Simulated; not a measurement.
# A decomposition energy, worked out: La2AlF

These are results of DFT PBE, scalar-relativistic, plane waves, PAW, not measurements. All cells share a 420 eV cutoff and Γ-centred k meshes spaced at most about 0.3 Å⁻¹ (about 0.25 or finer for metals, 2π included). No spin polarisation.

The zero of energy is the elements' standard structures at the same level (F₂ as a molecule); no fitted shifts are applied.

These are static total energies at zero pressure.

A trial structure of La2AlF (reached from: LiSmSe2 type (P4/mmm); relaxed: space group P4/mmm (No. 123), a = 4.258 Å, c = 5.973 Å) has a formation energy of -1.162 eV/atom. At its composition the lowest mixture among the elements and 9 reference phases computed alike (others may be missing) consists of these:

```json
{"phase": "La (solid)", "source": "element", "ΔE_f (eV/atom)": "0.000"}
{"phase": "LaAl (Cmcm)", "source": "Materials Project", "ΔE_f (eV/atom)": "-0.408"}
{"phase": "LaF3 (P-3c1)", "source": "Materials Project", "ΔE_f (eV/atom)": "-4.139"}
```

Question: Write the balanced decomposition and find its energy per atom, per formula unit and per mole of formula units.

Answer: Balancing La, Al and F gives 3 La2AlF → 2 La + 3 LaAl + LaF3. The left side holds 12 atoms, and the products take 2/12 (La), 6/12 (LaAl) and 4/12 (LaF3) of them. The mixture therefore lies at 2/12 × (0.000) + 6/12 × (-0.408) + 4/12 × (-4.139) = -1.584 eV/atom. The reaction energy is -1.584 − (-1.162) = -0.422 eV/atom. Times 4 atoms that is -1.688 eV per La2AlF, and times 96.485 it is -163 kJ per mole of La2AlF. Decomposition is downhill, so the trial structure is unstable against this mixture.
